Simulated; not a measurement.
Cu3Pt (Cu3Au type)

```xyz
4
Lattice="3.7279 0.0000 0.0000 0.0000 3.7279 0.0000 0.0000 0.0000 3.7279" Properties=species:S:1:pos:R:3 pbc="T T T"
Cu     0.0000     1.8639     1.8639
Cu     1.8639     0.0000     1.8639
Cu     1.8639     1.8639     0.0000
Pt     0.0000     0.0000     0.0000
```

The slice is a {110} plane (indices of the conventional cell) through the point (0.000, 0.500, 0.500) (fractional), spanned by u = [100] and v = [011] in vectors of this cell: u (3.73 Å) and v (5.27 Å, at 90° to u). It covers one period; positions are fractions (u, v).

Level of theory: PBE (plane waves to 420 eV, PAW, scalar-relativistic). k mesh 13×13×13. These are valence fields of a PAW run, semicore shells included where kept as valence: close to a nucleus they are smooth pseudo fields. Cu3Pt is run without spin polarisation. Cu3Pt was relaxed with its symmetry unable to fall. Spin-orbit coupling is left out, though Pt is heavy.

Q: What is the valence density on the shortest Cu–Pt line in this plane (2.64 Å), at its minimum between the atoms?

A: 0.33 e/Å³.

Q: What is the ELF at the density minimum of the shortest Cu–Pt line in this plane (2.64 Å)?

A: 0.2.

Q: Sketch the valence electron density on this plane as a map.

A: 
```tsv
v \ u	0.00	0.10	0.20	0.30	0.40	0.50	0.60	0.70	0.80	0.90
0.96	1.7	1.2	0.1	-0.6	-0.9	-0.9	-0.9	-0.6	0.1	1.2
0.86	0.1	-0.1	-0.5	-0.7	-0.8	-0.8	-0.8	-0.7	-0.5	-0.1
0.75	-0.4	-0.5	-0.6	-0.7	-0.7	-0.6	-0.7	-0.7	-0.6	-0.5
0.64	0.4	0.2	-0.2	-0.5	-0.7	-0.7	-0.7	-0.5	-0.2	0.2
0.54	1.1	0.9	0.4	-0.3	-0.7	-0.8	-0.7	-0.3	0.4	0.9
0.43	1.0	0.8	0.3	-0.4	-0.7	-0.8	-0.7	-0.4	0.3	0.8
0.32	0.0	-0.1	-0.4	-0.6	-0.7	-0.7	-0.7	-0.6	-0.4	-0.1
0.21	-0.5	-0.5	-0.6	-0.7	-0.7	-0.7	-0.7	-0.7	-0.6	-0.5
0.11	0.7	0.4	-0.3	-0.7	-0.8	-0.8	-0.8	-0.7	-0.3	0.4
0.00	1.8	1.3	0.2	-0.6	-0.9	-0.9	-0.9	-0.6	0.2	1.3
```

Values: log₁₀ of the valence density in e/Å³. The scale is logarithmic, as a density can span decades between atoms and voids.
